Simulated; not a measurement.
Formation energy of rocksalt-structured NaAt

Method: r²SCAN, scalar-relativistic; no spin polarisation; PAW, 600 eV, 6×6×6 k-mesh, Gaussian smearing of 0.05 eV; PAW files: the program's generated set soft_2.

This is a trial structure made by placing the elements on a prototype's sites, so it needn't be the stable form.

Symmetry: Fm-3m, No. 225, cubic system. The conventional cell has a = 6.657 Å, b = 6.657 Å, c = 6.657 Å, α = 90.00°, β = 90.00°, γ = 90.00°. Around Na (site symmetry m-3m) lie 6 At at 3.33 Å. At (site symmetry m-3m) has 6 Na at 3.33 Å as nearest neighbours. (Neighbours are counted to 15 % beyond the shortest distance.)

The elements were computed in their standard states with the same datasets, cutoff and functional (metals past bismuth relaxed, though not below 94.5 % of their measured volumes, the rest of the way estimated from pressure and bulk modulus). The standard states of At and Fr have never been measured, so computed structures stand in. Total energies depend on the potentials used, so only differences within one code and one set of settings carry meaning.

Energy of the relaxed cell (2 atoms, smearing extrapolated to zero): -19257.464 eV. Elements, in eV/atom: Na -1488.614, At -17766.298.

**Question.** What is the formation energy?

**Answer.** [-19257.464 − (1 × -1488.614 + 1 × -17766.298)] / 2 = -1.28 eV/atom, or -123 kJ per mole of atoms.

The value is for 0 K, without zero-point energy. A negative value shows stability against the elements alone, not against other compounds or structures.

Bader charges against formal ones: Na +0.86 (+1), At −0.86 (−1). The cations give up 86 % of the formal charge; Bader charges stay under formal ones because the anions' density reaches into the cations' basins, though a share this high marks a strongly ionic bond.

Formal charges Na⁺, At⁻ balance and leave closed shells on every ion, so a band insulator is expected, and the gap is 3.20 eV.

Semilocal functionals underestimate band gaps, commonly by a third or more. These numbers lack spin–orbit coupling. The cutoff lies a little under the one recommended for one of the datasets.

Cost: 6 of the runs behind this (r2SCAN single point; inputs of 2 atoms) needed 2.7 to 11 s of wall time each (median 2.9 s), on 2 threads (processor not recorded). The program was a development build.
